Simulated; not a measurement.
### Question
Each is relaxed and computed with an electronic-structure code at the PBE level (PAW). Which is the only metal?
A) SnGe3, P-4m2 (Ge on 2g, Ge on 1a, Sn on 1c)
B) Si3Ge, P-4m2 (Si on 2g, Si on 1a, Ge on 1c)
C) Ba2Ti2N3F3, P-4m2 (Pearson symbol tP10)
D) BeSnN2, Pna2_1 (Sn on 4a, Be on 4a, N on 4a, N on 4a)

### Answer
A, SnGe3, P-4m2 (Ge on 2g, Ge on 1a, Sn on 1c). SnGe3: metal; Si3Ge: gap 0.39 eV (indirect); Ba2Ti2N3F3: gap 1.38 eV; BeSnN2: gap 1.29 eV (direct). Typed or built starts, not in the databases checked: SnGe3, P-4m2 (Ge on 2g, Ge on 1a, Sn on 1c); Si3Ge, P-4m2 (Si on 2g, Si on 1a, Ge on 1c); Ba2Ti2N3F3, P-4m2 (Pearson symbol tP10); BeSnN2, Pna2_1 (Sn on 4a, Be on 4a, N on 4a, N on 4a). Began spin-polarised and lost the moments: Ba2Ti2N3F3, P-4m2 (Pearson symbol tP10). All cells were relaxed under the symmetry of their starts (and spin orders); stability against distortions was not tested throughout. Spin–orbit coupling is left out wherever it is not named.

Potentials: the earlier of the program's two PAW sets.
